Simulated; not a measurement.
## Ag structure problem

Space group Fd-3m, origin choice 1 (No. 227); a = b = c = 6.040 Å, α = β = γ = 90.00°

```
atom  site  symmetry       x       y       z
----  ----  --------  ------  ------  ------
Ag      8a      -43m  0.0000  0.0000  0.0000
```

Question: Which reflections appear in the electron diffraction pattern down [101]?

Answer: one of each Friedel pair, out to 0.94 1/Å (kinematic intensities, thin crystal, no double diffraction; above 0.5 % of the strongest):

```json
[
 {"hkl": "1 1 -1", "g (1/Å)": "0.287", "d (Å)": "3.487", "I (%)": "89"},
 {"hkl": "1 -1 -1", "g (1/Å)": "0.287", "d (Å)": "3.487", "I (%)": "89"},
 {"hkl": "2 0 -2", "g (1/Å)": "0.468", "d (Å)": "2.136", "I (%)": "100"},
 {"hkl": "1 3 -1", "g (1/Å)": "0.549", "d (Å)": "1.821", "I (%)": "39"},
 {"hkl": "1 -3 -1", "g (1/Å)": "0.549", "d (Å)": "1.821", "I (%)": "39"},
 {"hkl": "040", "g (1/Å)": "0.662", "d (Å)": "1.510", "I (%)": "55"},
 {"hkl": "3 1 -3", "g (1/Å)": "0.722", "d (Å)": "1.386", "I (%)": "23"},
 {"hkl": "3 -1 -3", "g (1/Å)": "0.722", "d (Å)": "1.386", "I (%)": "23"},
 {"hkl": "2 4 -2", "g (1/Å)": "0.811", "d (Å)": "1.233", "I (%)": "36"},
 {"hkl": "2 -4 -2", "g (1/Å)": "0.811", "d (Å)": "1.233", "I (%)": "36"},
 {"hkl": "3 3 -3", "g (1/Å)": "0.860", "d (Å)": "1.162", "I (%)": "16"},
 {"hkl": "3 -3 -3", "g (1/Å)": "0.860", "d (Å)": "1.162", "I (%)": "16"},
 {"hkl": "1 5 -1", "g (1/Å)": "0.860", "d (Å)": "1.162", "I (%)": "16"},
 {"hkl": "1 -5 -1", "g (1/Å)": "0.860", "d (Å)": "1.162", "I (%)": "16"},
 {"hkl": "4 0 -4", "g (1/Å)": "0.937", "d (Å)": "1.068", "I (%)": "25"}
]
```

Relaxed structure: PBEsol, not spin-polarised, no dispersion term. This is a model phase: the elements were set into a structure type, and it need not exist. Worked out with spglib and pymatgen to 0.01 Å.
